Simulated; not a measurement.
SrTe (rock salt), relaxed with HSE06 (plane waves, PAW): a = b = c = 6.696 Å, α = β = γ = 90.00°.

| Property | Value |
|---|---|
| gap (eV) | 2.48 |
| B₀ by P(V) fit (GPa) | 34.3 |

Question: The same phase is relaxed and computed with PBE in the same code. What are the cell and these values now?

Answer: a = 6.7186 Å, b = 6.7186 Å, c = 6.7186 Å, α = 90.00°, β = 90.00°, γ = 90.00°.

* **gap (eV)**: 1.78
* **B₀ by P(V) fit (GPa)**: 32.4

All cells were relaxed under the symmetry of their starts (and spin orders); stability against distortions was not tested throughout. Spin–orbit coupling is left out wherever it is not named.

Potentials: the later of the program's two PAW sets.

The program is a plane-wave DFT code.
